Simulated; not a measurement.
YN (rock salt)

```
CELL_PARAMETERS angstrom
      0.00000     4.89567     4.89567
      2.44784     0.00000     2.44784
      2.44784     2.44784     0.00000
ATOMIC_POSITIONS crystal
  N  0.00000 0.00000 0.00000
  N  0.50000 0.00000 0.00000
  Y  0.25000 0.50000 0.50000
  Y  0.75000 0.50000 0.50000
```

Scan: atom 1 (N, nearest neighbour Y at 2.448 Å; its periodic images, 3.5 Å or more away, move with it) is displaced towards the nearest neighbour, direction (-1.000, 0.000, 0.000) in Cartesian axes, by s. The other atoms stay.

Calculation: r2SCAN (plane waves to 500 eV, PAW, scalar-relativistic). k mesh 9×9×9 (Γ-centred), Fermi-Dirac smearing 0.05 eV. Left out: 4 of 11 points, with atoms too close for the PAW data. F∥ is the force on the atom along that direction. YN is run without spin polarisation. YN was relaxed with its symmetry unable to fall.

```csv
s (Å),F∥ (eV/Å)
-0.438,4.985
-0.292,2.486
-0.146,0.987
0.000,0.000
0.146,-0.987
0.292,-2.486
0.438,-4.985
```

Problem. What is the force constant k = d²E/ds² of this move at s = 0?

Solution. 6.18 eV/Å². The forces along the line at the two nearest points give (0.987 − (-0.987)) / (2·0.146) = 6.76 eV/Å²; the next pair corrects for the finite step.

(A displaced cell: forces are minus the slopes of the energy, force constants its curvatures, and phonons follow from these.)
